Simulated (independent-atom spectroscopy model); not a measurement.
SnICl: ion backscattering

Material: SnICl, density 4.618 g/cm³ (from a DFT-relaxed cell). Calculated for a thin film: kinematic factor at the mean atomic weight, Rutherford cross section in the laboratory frame with L'Ecuyer screening, area = atoms × cross section. Energy loss, isotope splitting and nuclear resonances are left out, resolution is ideal, and atoms about as light as the ion give no peak.

Conditions: 3 MeV ⁷Li ions, scattering angle 170°.

```tsv
energy (keV)	assignment	relative intensity	kinematic factor	cross section (b/sr)
1353	Cl	9.6	0.4510	0.351
2372	Sn	89.0	0.7907	3.24
2408	I	100.0	0.8028	3.64
```
